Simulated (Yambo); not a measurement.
```xyz
4
Lattice="3.9508 0.0000 0.0000 -1.9754 3.4215 0.0000 0.0000 0.0000 6.5177" Properties=species:S:1:pos:R:3 pbc="T T T"
Be     1.9754     1.1405     3.2631
Be     0.0000     2.2810     0.0043
Te     1.9754     1.1405     5.6987
Te     0.0000     2.2810     2.4398
```

Workflow: PBE (stringent potentials; pw.x of Quantum ESPRESSO, ONCV potentials, no spin-orbit coupling), then G0W0 in Yambo (3×3×2 Γ-centred k mesh, bands 11 to 405 and a 15 Ry block in the screening, 405 bands in G with the Bruneval-Gonze terminator, plasmon pole fitted at 27.2 eV).

Q: Give the PBE and G0W0 gaps between the band edges found on this mesh, and say where the edges lie.

A: Edges: Γ → K. PBE: 2.27 eV; G0W0: 3.08 eV. The mesh misses an edge: along a dense path the PBE gap is 2.19 eV. Nearest settings tried, and what they do to the gap: 216 bands in G: +4 meV; 216 bands in W, 216 bands in G: -46 meV; 9 Ry block (299 vectors against 585): -49 meV. Not varied: mesh. So the settings aren't converged at that level. The k mesh is coarse. Spin-orbit coupling is left out, which matters for elements this heavy: edges can move by tenths of an eV.

Geometry relaxed with PBEsol.

This is not the ordinary phase of the substance; no match was found in the copy of COD used, and its stability was not checked.
